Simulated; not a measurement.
The end point of a relaxation of W₂C. Space group P-31m (No. 162), AFLOW prototype AB2_hP9_162_ad_k (as in V2N). These are PBEsol (plane waves to 420 eV, PAW, scalar-relativistic) values and carry that method's errors.

```cif
data_C3W6
_chemical_formula_sum 'W6 C3'
_space_group_name_H-M_alt 'P 1'
_space_group_IT_number 1
_cell_length_a 5.20059
_cell_length_b 5.20059
_cell_length_c 4.73744
_cell_angle_alpha 90.000
_cell_angle_beta 90.000
_cell_angle_gamma 120.000
loop_
_space_group_symop_operation_xyz
  'x, y, z'
loop_
_atom_site_label
_atom_site_type_symbol
_atom_site_fract_x
_atom_site_fract_y
_atom_site_fract_z
_atom_site_occupancy
W1 W 0.33201 0.33201 0.24782 1
W2 W 0.66799 0.00000 0.24782 1
W3 W 0.00000 0.66799 0.24782 1
W4 W 0.00000 0.33201 0.75218 1
W5 W 0.66799 0.66799 0.75218 1
W6 W 0.33201 0.00000 0.75218 1
C1 C 0.00000 0.00000 0.00000 1
C2 C 0.66667 0.33333 0.50000 1
C3 C 0.33333 0.66667 0.50000 1
```

| Quantity | Result |
|---|---|
| Volume per atom | 12.33 Å³ |
| Band gap | zero (metallic) |
| Density of states at the Fermi level | about 0.54 states/eV/atom (0.05 eV Fermi–Dirac broadening, 10×10×10 k-mesh) |
| Shortest distances | C–W 2.09 Å; W–W 2.91 Å; C–C 3.00 Å |
| k-mesh | 10×10×10 |

Band energies at high-symmetry points (eV from the Fermi level; labels of this space group; no spin-orbit coupling), from −5 eV up to 1.6 eV:

```json
[
 {"point": "Γ", "energies": "-5.00 -4.05 -3.52 -3.52 -2.39 -2.39 -2.01 -1.67 -1.21 -1.21 -1.20 -1.20 -0.63 -0.63 0.28 1.43 1.43"},
 {"point": "M", "energies": "-4.80 -4.72 -4.61 -4.29 -3.90 -3.89 -3.15 -2.71 -2.67 -1.92 -0.30 -0.25 0.04 0.11 1.27 1.35"},
 {"point": "K", "energies": "-4.80 -4.80 -4.75 -4.75 -4.56 -4.10 -3.46 -3.46 -2.64 -2.64 -2.18 0.13 0.13 0.20 0.92 1.07 1.07 1.57 1.57 1.61"},
 {"point": "A", "energies": "-4.63 -4.63 -3.10 -3.07 -3.05 -3.05 -2.94 -2.63 -2.63 -2.52 -2.38 -2.38 -1.56 -0.17 0.55 0.55 1.34 1.34 1.49 1.49"},
 {"point": "L", "energies": "-4.29 -4.00 -3.72 -3.60 -3.33 -3.04 -2.92 -1.89 -1.77 -1.02 -0.85 -0.71 -0.58 0.09 0.46"},
 {"point": "H", "energies": "-4.45 -3.81 -3.81 -3.58 -3.58 -3.50 -2.88 -1.73 -1.73 -1.20 -1.20 -0.33 0.43 0.79 0.79 1.48 1.48 1.54"},
 {"point": "H2", "energies": "-4.45 -3.81 -3.81 -3.58 -3.58 -3.50 -2.88 -1.73 -1.73 -1.20 -1.20 -0.33 0.43 0.79 0.79 1.48 1.48 1.54"}
]
```

No spin polarisation in the result.

The run could not lose the symmetry of its start.

The first start was generated by placing the elements on the sites of a structure type. Materials Project lists a structure of W2C in the same space group, P-31m (No. 162); the sites were not compared with it, nor with measured phases.
